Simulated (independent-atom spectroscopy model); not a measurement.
Simulated: angle-resolved photoelectron peak ratio of a uniform film on a substrate, with effective attenuation lengths from TPP-2M inelastic mean free paths (nominal band gaps) corrected for elastic scattering by the single-scattering albedo, Dirac-Hartree-Slater cross sections, magic-angle geometry in the dipole approximation. Angles are from the surface normal. Film Al₂O₃ (3.76 g/cm³) on SiO₂ (2.2 g/cm³), photon energy 1486.7 eV, peaks Al 2s (film) and Si 2s (substrate).

Attenuation lengths: 2.86 nm for the film peak in the film, 2.81 nm for the substrate peak in the film and 3.46 nm in the substrate.

Question: The model is R = R∞·[1 − exp(−d/(L_f cos θ))]/exp(−d/(L_s cos θ)), with L_f and L_s the lengths of the film and substrate peaks in the film, and R∞ = 1.318 the ratio of the two bulk signals. How thick is the film?

| emission angle (°) | film/substrate ratio |
| --- | --- |
| 0 | 0.764 |
| 10 | 0.779 |
| 20 | 0.826 |
| 30 | 0.917 |
| 40 | 1.08 |
| 45 | 1.20 |
| 50 | 1.37 |
| 55 | 1.62 |

Answer: d = 1.3 nm. At normal emission 1 − exp(−d/L_f) = 0.365 and exp(−d/L_s) = 0.629, which gives R ≈ 0.764.
